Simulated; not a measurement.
Input:

Input:
```yaml
crystal:
  lattice:
    - [4.9527199431, 0.0, 0.0]
    - [0.0, 5.0233332363, 0.0]
    - [-0.8833202044, 0.0, 5.0962169154]
  atoms:
    - { symbol: Ta, position: [0.2941324326, 0.4537530443, 0.7155431447] }
    - { symbol: Ta, position: [0.7058675674, 0.5462469557, 0.2844568553] }
    - { symbol: Ta, position: [0.7058675674, 0.9537530443, 0.7844568553] }
    - { symbol: Ta, position: [0.2941324326, 0.0462469557, 0.2155431447] }
    - { symbol: N, position: [0.4412995904, 0.7440105525, 0.9804939073] }
    - { symbol: N, position: [0.5587004096, 0.2559894476, 0.0195060927] }
    - { symbol: N, position: [0.5587004096, 0.2440105525, 0.5195060927] }
    - { symbol: N, position: [0.4412995904, 0.7559894475, 0.4804939073] }
    - { symbol: O, position: [0.0625655819, 0.3266901636, 0.3463869205] }
    - { symbol: O, position: [0.9374344181, 0.6733098364, 0.6536130796] }
    - { symbol: O, position: [0.9374344181, 0.8266901636, 0.1536130796] }
    - { symbol: O, position: [0.0625655819, 0.1733098364, 0.8463869204] }
kpoints:
  mp_grid: { grid: [6, 6, 6] }
basis: { xc_grid: 2 }
hamiltonian:
  xc: pbesol
  pseudopotentials: { kind: paw }
scf:
  occupations: { method: gaussian, width: 0.01 }
relax:
  f_tol: 0.002
  max_steps: 60
  cell: { stress_tol: 0.03 }
output: { eigenvalues: true }
```

Output (shortened):

```
Pseudopotential: Ta, paw, valence charge 13
Pseudopotential: N, paw, valence charge 5
Pseudopotential: O, paw, valence charge 6
Functional definition: PBEsol
Crystal: 12 atoms, lattice volume = 126.790 Å³
Basis set: ecut = 420 eV, 2483 PW (Γ), exchange–correlation on 72×72×72 points (8 copies of the dense FFT grid, shifted against one another)
Bands: 60, of which v1, the nominal top of the filled ones, is band 48 counted from 1 (47 counted from 0)
Symmetry: 4 space group operations
Space group: P21/c (ITA 14), of the structure as read, at distance tolerance 5.0e-5 Å
k-points: 80 of 216
SCF iter   1: F=—  HF=-42997.599273 eV  |F-HF|=—  |Δ(HF+E_count)|=         —  Δρ=1.99e-2  dr2=4.51e-1  ethr=1.77e-3  ⟨swp⟩=6.5  Hψ=18264  notcnv=0  defer=92
preconditioner: auto → Resta (q_TF=auto, 2.605 Å⁻¹)
SCF iter   2: F=—  HF=-42997.504893 eV  |F-HF|=—  |Δ(HF+E_count)|=   9.44e-2  Δρ=4.79e-3  dr2=1.70e-2  ethr=4.70e-4  ⟨swp⟩=2.0  Hψ=8517  notcnv=0  defer=453
SCF iter   3: F=—  HF=-42997.503224 eV  |F-HF|=—  |Δ(HF+E_count)|=   1.67e-3  Δρ=1.98e-3  dr2=2.47e-3  ethr=1.78e-5  ⟨swp⟩=2.0  Hψ=7399  notcnv=0  defer=453
SCF iter   4: F=—  HF=-42997.504090 eV  |F-HF|=—  |Δ(HF+E_count)|=   8.66e-4  Δρ=7.03e-4  dr2=5.99e-4  ethr=2.57e-6  ⟨swp⟩=3.0  Hψ=8694  notcnv=0  defer=453
SCF iter   5: F=—  HF=-42997.504011 eV  |F-HF|=—  |Δ(HF+E_count)|=   7.90e-5  Δρ=1.60e-4  dr2=3.05e-5  ethr=6.23e-7  ⟨swp⟩=2.0  Hψ=6587  notcnv=0  defer=453
SCF iter   6: F=—  HF=-42997.504095 eV  |F-HF|=—  |Δ(HF+E_count)|=   8.38e-5  Δρ=5.22e-5  dr2=4.42e-6  ethr=3.18e-8  ⟨swp⟩=2.0  Hψ=6895  notcnv=0  defer=453
SCF iter   7: F=—  HF=-42997.504094 eV  |F-HF|=—  |Δ(HF+E_count)|=   2.38e-7  Δρ=1.22e-5  dr2=2.80e-7  ethr=4.60e-9  ⟨swp⟩=2.0  Hψ=6082  notcnv=0  defer=453
SCF iter   8: F=-42997.504094 eV  HF=-42997.504094 eV  |F-HF|=1.17e-9  |Δ(HF+E_count)|=   1.04e-7  Δρ=3.16e-6  dr2=1.46e-8  ethr=1.04e-10  ⟨swp⟩=12.6  Hψ=19894  notcnv=0
SCF 1 converged in 8 iterations: F = -42997.504094 eV  dr2 = 1.46e-8
relax step   1: F+E_penalty+E_count = -42997.50409441 eV  Δ(F+E_penalty+E_count) = +0.000e0 eV  max|allowed force component| = 5.579e-3 eV/Å  Δτ_max = 0.0000 Å  P = +0.022 GPa  Ω = 126.790 Å³  (8 SCF iters, dr2 threshold 1.00e-7 eV, accepted)
Crystal: 12 atoms, lattice volume = 126.799 Å³
iter 1 solved again at ethr=1.43e-9 eV; its pass at ethr=3.10e-3 eV (dr2=1.37e-6 eV) is discarded
SCF iter   1: F=—  HF=-42997.503979 eV  |F-HF|=—  |Δ(HF+E_count)|=         —  Δρ=4.43e-5  dr2=1.24e-6  ethr=1.43e-9  ⟨swp⟩=3.0  Hψ=19639  notcnv=0
preconditioner: auto → Resta (q_TF=auto, 2.605 Å⁻¹)
SCF iter   2: F=—  HF=-42997.504053 eV  |F-HF|=—  |Δ(HF+E_count)|=   7.37e-5  Δρ=2.22e-5  dr2=4.07e-7  ethr=1.30e-9  ⟨swp⟩=2.0  Hψ=7023  notcnv=0
SCF iter   3: F=—  HF=-42997.504053 eV  |F-HF|=—  |Δ(HF+E_count)|=   3.18e-8  Δρ=1.03e-5  dr2=1.11e-7  ethr=4.24e-10  ⟨swp⟩=2.8  Hψ=7274  notcnv=0
SCF iter   4: F=—  HF=-42997.504053 eV  |F-HF|=—  |Δ(HF+E_count)|=   1.37e-8  Δρ=2.20e-6  dr2=8.07e-9  ethr=1.15e-10  ⟨swp⟩=2.0  Hψ=7173  notcnv=0
SCF iter   5: F=-42997.504053 eV  HF=-42997.504053 eV  |F-HF|=1.81e-9  |Δ(HF+E_count)|=   1.72e-9  Δρ=1.46e-6  dr2=2.75e-9  ethr=5.47e-12  ⟨swp⟩=8.7  Hψ=19778  notcnv=0
SCF 2 converged in 5 iterations: F = -42997.504053 eV  dr2 = 2.75e-9
relax step   2: F+E_penalty+E_count = -42997.50405279 eV  Δ(F+E_penalty+E_count) = +4.162e-5 eV  max|allowed force component| = 1.863e-3 eV/Å  Δτ_max = 0.0003 Å  P = -0.003 GPa  Ω = 126.799 Å³  energy of the carried Pulay correction = -4.258e-5 eV  (5 SCF …
Crystal: 12 atoms, lattice volume = 126.797 Å³
iter 1 solved again at ethr=2.08e-10 eV; its pass at ethr=3.10e-3 eV (dr2=2.00e-7 eV) is discarded
SCF iter   1: F=—  HF=-42997.503991 eV  |F-HF|=—  |Δ(HF+E_count)|=         —  Δρ=1.77e-5  dr2=1.56e-7  ethr=2.08e-10  ⟨swp⟩=3.2  Hψ=19066  notcnv=0
preconditioner: auto → Resta (q_TF=auto, 2.605 Å⁻¹)
SCF iter   2: F=—  HF=-42997.504065 eV  |F-HF|=—  |Δ(HF+E_count)|=   7.38e-5  Δρ=9.42e-6  dr2=4.54e-8  ethr=1.62e-10  ⟨swp⟩=2.0  Hψ=7339  notcnv=0
SCF iter   3: F=—  HF=-42997.504065 eV  |F-HF|=—  |Δ(HF+E_count)|=   1.19e-9  Δρ=2.63e-6  dr2=7.95e-9  ethr=4.73e-11  ⟨swp⟩=2.7  Hψ=8537  notcnv=0
SCF iter   4: F=-42997.504065 eV  HF=-42997.504065 eV  |F-HF|=2.26e-10  |Δ(HF+E_count)|=   1.08e-9  Δρ=7.60e-7  dr2=7.29e-10  ethr=3.49e-12  ⟨swp⟩=7.6  Hψ=18635  notcnv=0
SCF 3 converged in 4 iterations: F = -42997.504065 eV  dr2 = 7.29e-10
relax step   3: F+E_penalty+E_count = -42997.50406485 eV  Δ(F+E_penalty+E_count) = -1.206e-5 eV  max|allowed force component| = 1.003e-3 eV/Å  Δτ_max = 0.0001 Å  P = +0.001 GPa  Ω = 126.797 Å³  energy of the carried Pulay correction = -3.351e-5 eV  (4 SCF …
Crystal: 12 atoms, lattice volume = 126.797 Å³
iter 1 solved again at ethr=9.51e-8 eV; its pass at ethr=3.10e-3 eV (dr2=9.13e-5 eV) is discarded
SCF iter   1: F=—  HF=-42997.504011 eV  |F-HF|=—  |Δ(HF+E_count)|=         —  Δρ=1.94e-6  dr2=1.35e-9  ethr=9.51e-8  ⟨swp⟩=5.0  Hψ=33523  notcnv=0
preconditioner: auto → Resta (q_TF=auto, 2.605 Å⁻¹)
SCF iter   2: F=—  HF=-42997.504086 eV  |F-HF|=—  |Δ(HF+E_count)|=   7.46e-5  Δρ=1.01e-6  dr2=1.01e-9  ethr=1.41e-12  ⟨swp⟩=4.0  Hψ=14434  notcnv=0
SCF iter   3: F=—  HF=-42997.504086 eV  |F-HF|=—  |Δ(HF+E_count)|=  4.37e-11  Δρ=5.45e-7  dr2=2.64e-10  ethr=1.05e-12  ⟨swp⟩=2.2  Hψ=6036  notcnv=0
SCF iter   4: F=—  HF=-42997.504086 eV  |F-HF|=—  |Δ(HF+E_count)|=  1.46e-11  Δρ=1.71e-7  dr2=5.03e-11  ethr=1.00e-12  ⟨swp⟩=1.0  Hψ=4800  notcnv=0
SCF iter   5: F=-42997.504086 eV  HF=-42997.504086 eV  |F-HF|=7.28e-12  |Δ(HF+E_count)|=    0.00e0  Δρ=1.21e-7  dr2=8.16e-12  ethr=1.00e-12  ⟨swp⟩=4.7  Hψ=15594  notcnv=0
SCF 4 converged in 5 iterations: F = -42997.504086 eV  dr2 = 8.16e-12
relax step   4: F+E_penalty+E_count = -42997.50408581 eV  Δ(F+E_penalty+E_count) = -2.095e-5 eV  max|allowed force component| = 1.015e-3 eV/Å  Δτ_max = 0.0000 Å  P = +0.002 GPa  Ω = 126.797 Å³  stress off target by 7.75e-3 GPa  SCF on the basis re-selected at …
basis re-selected at this cell: Δ(F+E_penalty+E_count) = -2.095e-5 eV, ΔP = +0.000 GPa vs the last step
the relaxation is at rest under the 4 symmetry operations that the run kept from its start: a minimum is not shown …
SCF converged after 5 iterations
Stability not checked: this state was not tested for a lower state beside it, because too few of the mixer's solves of this state at the end of the SCF gave a …
Free energy (F): -42997.504086 eV
Harris-Foulkes:  -42997.504086 eV  (|F-HF|=7.28e-12)
Internal energy: -42997.504086 eV  (E = F + TS)
E sigma→0 (E₀):  -42997.504086 eV
Fermi energy:    14.473563 eV
--- Per-component energies (eV) ---
  E_band       = -474.244722
  E_kinetic    = 2685.467690
  E_local      = -4493.578633  (includes V_loc(G=0)·N_el)
  E_nonlocal   = 443.786985
  E_hartree    = 1532.832863
  E_xc         = -1398.319098
  E_vxc        = -1494.475737  (∫ρ·V_xc dr)
  E_paw        = -34190.073933  (= ΣΔE_a)
  E_vpaw       = -681.121579  (= ΣTr[D̂ρ^β])
  E_aug_tail   = 0.010876  (compensation charges beyond the density's cutoff)
  E_ewald      = -7578.738969
  E_core_change = 1.108133  (= ΣΔE_core)
  E_smearing   =  0.000000  (= −TS)
  E_closure    = 0.000000  (closes the sum)
  Σ components = -42997.504086   (vs F -42997.504086, Δ=0.00e0)
  [band-id]    e_kinetic+e_local+e_nonlocal+2·e_hartree+e_vxc+e_vpaw+e_augmentation_tail = -474.244672   (vs E_band -474.244722, Δ=5.06e-5)
--- Forces (eV/Å), atoms counted from 1 ---
  atom   1  Ta     0.00017158     0.00101515     0.00020769
  atom   2  Ta    -0.00017158    -0.00101515    -0.00020769
  atom   3  Ta    -0.00017158     0.00101515    -0.00020769
  atom   4  Ta     0.00017158    -0.00101515     0.00020769
  atom   5  N     -0.00033368    -0.00029950     0.00019080
  atom   6  N      0.00033368     0.00029950    -0.00019080
  atom   7  N      0.00033368    -0.00029950    -0.00019080
  atom   8  N     -0.00033368     0.00029950     0.00019080
  atom   9  O      0.00034763     0.00044446    -0.00015974
  atom  10  O     -0.00034763    -0.00044446     0.00015974
  atom  11  O     -0.00034763     0.00044446     0.00015974
  atom  12  O      0.00034763    -0.00044446    -0.00015974
  max |Σ_I F_I| component: 4.34e-19 eV/Å
--- Stress (GPa, compression-positive) ---
       -0.004184       0.000000      -0.001278
        0.000000       0.001164       0.000000
       -0.001278       0.000000       0.007613
  P = ⅓ Tr σ = 0.0015 GPa (0.015 kbar)
--- Band table (eV; the first three rows and the last of 80) ---
  k-point 0: bands = ["-54.2424", "-54.2204", "-54.2192", "-54.2170", "-21.0553", "-21.0197", "-21.0096", "-20.8567", "-20.8533", "-20.7755", "-20.7534", "-20.7189", "-20.7055", "-20.6915", "-20.6166", "-20.5975", "-4.9922", "-3.8781", "-3.8452", "-3.8287", …
  k-point 1: bands = ["-54.2410", "-54.2221", "-54.2188", "-54.2172", "-21.0416", "-21.0067", "-20.9983", "-20.8949", "-20.8375", "-20.7811", "-20.7495", "-20.7219", "-20.7091", "-20.6778", "-20.6196", "-20.6189", "-4.9100", "-3.9736", "-3.8634", "-3.7587", …
  k-point 2: bands = ["-54.2370", "-54.2262", "-54.2184", "-54.2175", "-21.0045", "-20.9956", "-20.9640", "-20.9059", "-20.8798", "-20.7609", "-20.7570", "-20.7379", "-20.7005", "-20.6852", "-20.6445", "-20.6275", "-4.6938", "-4.1687", "-3.8233", "-3.7413", …
  k-point 79: bands = ["-54.2263", "-54.2263", "-54.2232", "-54.2232", "-21.0354", "-21.0354", "-21.0279", "-21.0279", "-20.7512", "-20.7512", "-20.6853", "-20.6853", "-20.6808", "-20.6808", "-20.6523", "-20.6523", "-4.2961", "-4.2961", "-3.8885", "-3.8885", …
--- Relaxed structure (3 steps of the walk, 3 accepted, 1 SCFs on fresh bases) ---
  F+E_penalty+E_count = -42997.50408581 eV   max|allowed force component| = 1.015e-3 eV/Å   (the final SCF, on the basis selected at the relaxed cell)
  cell:  # Å, volume = 126.7969 Å³
    - [4.95308012424101, 0.0, -9.296036018276768e-5]
    - [0.0, 5.0231070744720485, 0.0]
    - [-0.8834800966305765, 0.0, 5.096385217121295]
  atoms:
    - { symbol: Ta, position: [0.2941545219701335, 0.4537433327393408, 0.7155477662453867] }
    - { symbol: Ta, position: [0.7058454780298665, 0.5462566672606594, 0.2844522337546135] }
    - { symbol: Ta, position: [0.7058454780298665, 0.953743332739341, 0.7844522337546135] }
    - { symbol: Ta, position: [0.2941545219701334, 0.04625666726065926, 0.21554776624538655] }
    - { symbol: N, position: [0.4412860122871419, 0.7440139513108277, 0.9804900796988024] }
    - { symbol: N, position: [0.558713987712858, 0.2559860486891723, 0.01950992030119759] }
    - { symbol: N, position: [0.558713987712858, 0.24401395131082773, 0.5195099203011978] }
    - { symbol: N, position: [0.441286012287142, 0.7559860486891723, 0.48049007969880253] }
    - { symbol: O, position: [0.06257205584658714, 0.32672857090991125, 0.34636546479441027] }
    - { symbol: O, position: [0.937427944153413, 0.6732714290900887, 0.6536345352055899] }
    - { symbol: O, position: [0.937427944153413, 0.8267285709099114, 0.15363453520558973] }
    - { symbol: O, position: [0.06257205584658718, 0.17327142909008877, 0.8463654647944104] }
```

Cost: very roughly 2.3 core-minutes on shared cores.

Space group P2_1/c. The first step of the workflow began from a Materials Project structure, measured or hypothetical; the Crystallography Open Database files this formula in space group No. 14, but the cells were not matched. Its standing as an ambient phase is unchecked. Symmetry was held in the PBEsol relaxation; whether a distortion lowers the energy is not shown. The run is not spin-polarised. Scalar-relativistic: spin–orbit coupling is off unless named, which matters more the heavier the elements.

Potentials: the later of the program's two PAW sets.

The program is a plane-wave DFT code.
